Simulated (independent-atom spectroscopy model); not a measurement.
Calculated for a thin film: kinematic factor at the mean atomic weight, Rutherford cross section in the laboratory frame with L'Ecuyer screening, area = atoms × cross section. Energy loss, isotope splitting and nuclear resonances are left out, resolution is ideal, and atoms about as light as the ion give no peak. Conditions: 0.2 MeV ¹H ions, scattering angle 165°.

**Question.** Which composition gives this spectrum?

| energy (keV) | relative intensity |
| --- | --- |
| 156.1 | 2.6 |
| 162.3 | 16.3 |
| 187.9 | 100.0 |

In this model the signal per atom, relative to the largest, is 0.0769 for the peak at 156.1, 0.0975 for the peak at 162.3, 1.00 for the peak at 187.9.

A. CuO₂F
B. Cu₃OF₅
C. Cu₄OF₆
D. Cu₃O₂F₂

**Answer.** B. Assignments: 156.1 O, 162.3 F, 187.9 Cu. Intensity over signal per atom gives O 2.6/0.0769 ≈ 33, F 16.3/0.0975 ≈ 170, Cu 100.0/1.00 ≈ 100, in the ratio 1 : 5 : 3.
